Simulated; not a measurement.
## Is this Sc3Re stable against decomposition?

The calculation used an electronic-structure code, DFT PBE, scalar-relativistic, plane waves, PAW. Settings: cutoff 420 eV, Γ-centred meshes spaced at most about 0.3 Å⁻¹, and about 0.25 Å⁻¹ or finer for metals (2π included), Gaussian smearing. No spin polarisation.

The zero of energy is the elements' standard structures at the same level; no fitted shifts are applied.

Temperature and zero-point effects are left out. These runs have no spin–orbit coupling, which can matter for Re.

The competitors are the elements and 2 reference phases of this chemical system (from databases or known types: Sc5Re24, ScRe2), relaxed at the same level; other known phases may be missing.

The candidate was reached from: SnPd3 type (P4/mmm).

```cif
data_structure
_symmetry_space_group_name_H-M 'P4/mmm'
_symmetry_Int_Tables_number 123
_cell_length_a 4.4671
_cell_length_b 4.4671
_cell_length_c 3.9905
_cell_angle_alpha 90.000
_cell_angle_beta 90.000
_cell_angle_gamma 90.000
_cell_volume 79.63
loop_
_atom_site_label
_atom_site_type_symbol
_atom_site_symmetry_multiplicity
_atom_site_Wyckoff_symbol
_atom_site_fract_x
_atom_site_fract_y
_atom_site_fract_z
_atom_site_occupancy
Sc1 Sc 2 e 0.00000 0.50000 0.50000 1
Sc2 Sc 1 c 0.50000 0.50000 0.00000 1
Re1 Re 1 a 0.00000 0.00000 0.00000 1
```

The lowest competing mixture at this composition:

```
phase         space group             source  share of atoms  ΔE_f (eV/atom)
   Sc                   -            element          0.6250           0.000
ScRe2  P6_3/mmc (No. 194)  Materials Project          0.3750          -0.337
```

Question: What are the hull's energy here, the candidate's formation energy and its margin?

Answer: The hull lies at -0.126 eV/atom, the weighted sum of the last column. The candidate has 0.126 eV/atom, which is 0.25 eV/atom above it. The candidate matches no cell in the subsets of the Crystallography Open Database and the Materials Project at hand. The margin is far too high for a likely synthesis.
